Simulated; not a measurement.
Crystals of one structure type (fcc (Cu type)), relaxed and computed with plane-wave PAW r²SCAN+D4.

| crystal | a (Å) | B₀ by P(V) fit (GPa) | G_Hill (GPa) | spin order and moments (μB) | K_Hill (GPa) | Θ_D (K) |
|---|---|---|---|---|---|---|
| Al | 3.976 | 94.9 | 44.3 | not spin-polarised | 95.8 | 524 |
| Ni | 3.468 | 223 | 111 | ferromagnetic; net 0.74 per atom; largest site about 0.8 | 225 | 523 |
| Cu | [?] | [?] | [?] | not spin-polarised | [?] | [?] |
| Pd | 3.896 | 192 | 49.4 | not spin-polarised | 192 | 278 |
| Ir | 3.835 | 386 | 246 | not spin-polarised | 387 | 450 |
| Pt | 3.930 | 279 | 63.5 | not spin-polarised | 280 | 235 |
| Au | 4.109 | 161 | 19.8 | not spin-polarised | 161 | 134 |
| Pb | 4.971 | 45.9 | 10.4 | not spin-polarised | 46.0 | 104 |

Task: What belongs in the gaps?

Result: 
- Cu, a (Å): 3.560
- Cu, B₀ by P(V) fit (GPa): 171
- Cu, G_Hill (GPa): 60.9
- Cu, K_Hill (GPa): 171
- Cu, Θ_D (K): 380

Spin orders computed, not proven ground states: Ni, fcc (Cu type) ferromagnetic. All cells were relaxed under the symmetry of their starts (and spin orders); stability against distortions was not tested throughout. Rows with no word on spin ran without spin polarisation. Scalar-relativistic: spin–orbit coupling is off unless named, which matters more the heavier the elements.

Potentials: the later of the program's two PAW sets.
